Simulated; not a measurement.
TeMo (CsCl type), relaxed and computed with several functionals (plane waves, PAW).

```tsv
functional	a (Å)	ΔH_f (eV/atom)	B₀ by P(V) fit (GPa)
PBEsol	3.295	0.25	174
PBE	3.335	0.35	155
r²SCAN	(withheld)	(withheld)	(withheld)
```

Task: What belongs in the gaps?

Result: 
- r²SCAN, a (Å): 3.322
- r²SCAN, ΔH_f (eV/atom): 0.41
- r²SCAN, B₀ by P(V) fit (GPa): 163

Typed or built starts, not in the databases checked: TeMo, CsCl type. All cells were relaxed under the symmetry of their starts (and spin orders); stability against distortions was not tested throughout. Rows with no word on spin ran without spin polarisation. Scalar-relativistic: spin–orbit coupling is off unless named, which matters more the heavier the elements.

Potentials: the earlier of the program's two PAW sets. The files were generated under PBE; for other functionals the program regenerates the frozen cores, and for LDA and PBEsol the local potential too.

The program is a plane-wave DFT code.

Formation energies count from the lowest solids of the elements computed at the same level, not from gases.
